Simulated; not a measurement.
Q: Monolayer Nb2OSSe (V2Se2O-type, P4mm in the vacuum cell, 5 atoms) is relaxed with DFT-PBE with PAW potentials. What in-plane lattice and thickness result?

A: a = 4.059 Å; 3.42 Å between the outermost nuclei.

Electronic character: metallic. Work function: 4.58 eV on the upper (Se) side, 5.17 eV on the lower (S) side. Step of the vacuum level across the layer: 0.59 eV. Gap with spin–orbit coupling: none.

The layer was typed in or built on a layer type; whether it exists free-standing was not checked. Symmetry was held in the PBE relaxation; whether a distortion lowers the energy is not shown. The workflow began spin-polarised and lost its moments. Spin–orbit coupling is left out wherever it is not named.

Potentials: the later of the program's two PAW sets.
